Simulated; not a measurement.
Crystals of one space group, with the same sites and like axis ratios (P-6m2), relaxed and computed with PBE in a plane-wave PAW code.

```
crystal  a (Å)  V (Å³/atom)                               spin order and moments (μB)  ΔH_f (eV/atom)
-------  -----  -----------  --------------------------------------------------------  --------------
FeGe     2.998        13.53  ferromagnetic; net 0.81 per atom; largest site about 1.7            0.01
YGe      3.757        25.31                                        not spin-polarised           -0.49
GeMo       ___          ___                                        not spin-polarised             ___
GeW      3.212        16.12                                        not spin-polarised            0.22
```

Problem. What belongs in the gaps?

Solution. 
- GeMo, a (Å): 3.208
- GeMo, V (Å³/atom): 16.06
- GeMo, ΔH_f (eV/atom): -0.05

Spin orders computed, not proven ground states: FeGe, P-6m2 (Fe on 1a, Ge on 1f) ferromagnetic. Constructed cells (a structure type filled with these elements, in neither database checked): FeGe, P-6m2 (Fe on 1a, Ge on 1f); YGe, P-6m2 (Y on 1a, Ge on 1f); GeMo, P-6m2 (Mo on 1a, Ge on 1f); GeW, P-6m2 (W on 1a, Ge on 1f). All cells were relaxed under the symmetry of their starts (and spin orders); stability against distortions was not tested throughout. Rows with no word on spin ran without spin polarisation. Spin–orbit coupling is left out wherever it is not named.

Potentials: the later of the program's two PAW sets.

Formation energies count from the lowest solids of the elements computed at the same level, not from gases.
